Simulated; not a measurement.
KNbO₃:
```cif
data_KNbO3
_chemical_formula_sum 'Nb1 K1 O3'
_space_group_name_H-M_alt 'P 1'
_space_group_IT_number 1
_cell_length_a 3.97535
_cell_length_b 3.97535
_cell_length_c 4.10736
_cell_angle_alpha 90.000
_cell_angle_beta 90.000
_cell_angle_gamma 90.000
loop_
_space_group_symop_operation_xyz
  'x, y, z'
loop_
_atom_site_label
_atom_site_type_symbol
_atom_site_fract_x
_atom_site_fract_y
_atom_site_fract_z
_atom_site_occupancy
Nb1 Nb 0.50000 0.50000 0.45237 1
K1 K 0.00000 0.00000 0.93524 1
O1 O 0.50000 0.50000 0.90161 1
O2 O 0.50000 0.00000 0.40839 1
O3 O 0.00000 0.50000 0.40839 1
```

Relaxed with r²SCAN.

Q: Decompose the optical modes at the zone centre into irreducible representations, and say which are infrared and Raman allowed.

A: Point group 4mm: Γ_opt = 3A1 + B1 + 4E. Infrared: A1, E. Raman: A1, B1, E.

Q: Assign frequencies (DFPT, plane-wave PAW r²SCAN; without the LO–TO term).

A: E 124i, A1 185, E 189, B1 275, E 277, A1 321, E 494, A1 618 cm⁻¹.

Subscripts of B labels follow the axes of the standard setting.

Space group P4mm. This is a known high-temperature phase of the composition, computed here at zero pressure and temperature. Symmetry was held in the r²SCAN relaxation. At this level the phase is dynamically unstable (imaginary phonons). The run is not spin-polarised.

Potentials: the later of the program's two PAW sets.
